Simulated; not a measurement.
C:
```xyz
12
Lattice="6.8493 0.0000 0.0000 -3.4247 5.9317 0.0000 0.0000 0.0000 26.0000" Properties=species:S:1:pos:R:3 pbc="T T F"
C      1.4164     0.0000    13.0000
C      0.7082     1.2266    13.0000
C     -0.7082     1.2266    13.0000
C      5.4329     0.0000    13.0000
C      2.7165     4.7050    13.0000
C     -2.7165     4.7050    13.0000
C      2.8185     0.0000    13.0000
C      1.4093     2.4409    13.0000
C     -1.4093     2.4409    13.0000
C      4.0308     0.0000    13.0000
C      2.0154     3.4908    13.0000
C     -2.0154     3.4908    13.0000
```
Free-standing layer in the xy plane with vacuum along z and no interaction between images.

Relaxed with r²SCAN+D4.

All from r²SCAN+D4 (plane waves, PAW), unless another level is named. Give the band gap.

0.57 eV (direct).

And the electron effective mass, in the valley at the M point (0, 1/2, 0), in fractional coordinates?

0.084 along x, 0.19 along y (mₑ).

What about the ionisation potential (Kohn–Sham)?

5.35 eV.

Space group P6/mmm (γ-graphyne-type). The layer was typed in or built on a layer type; whether it exists free-standing was not checked. It is flat by the symmetry kept. The cell was relaxed with r²SCAN+D4 under the symmetry of its start; whether a distortion lowers the energy is not shown.

Potentials: the later of the program's two PAW sets.
